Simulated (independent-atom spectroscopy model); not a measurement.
# Ion backscattering of Nb₄CoSi

Material: Nb₄CoSi, density 7.817 g/cm³ (from a DFT-relaxed cell). Simulated ion backscattering from a thin film (Rutherford cross sections with L'Ecuyer screening, mean atomic weights, no energy loss or resonances); ideal resolution, and atoms about as light as the ion give no peak.

Conditions: 2 MeV ⁴He ions, scattering angle 170°.

```
energy (keV)  assignment  relative intensity  kinematic factor  cross section (b/sr)
        1131          Si                 2.8            0.5657                 0.247
        1527          Co                10.8            0.7634                 0.947
        1685          Nb               100.0            0.8427                  2.19
```

Q: How do the shares of the listed intensity compare with the atomic fractions?

A: Nb: 88.0 % of the intensity, 66.7 % of the atoms; Co: 9.5 % of the intensity, 16.7 % of the atoms; Si: 2.5 % of the intensity, 16.7 % of the atoms. The Rutherford cross section grows roughly as Z².
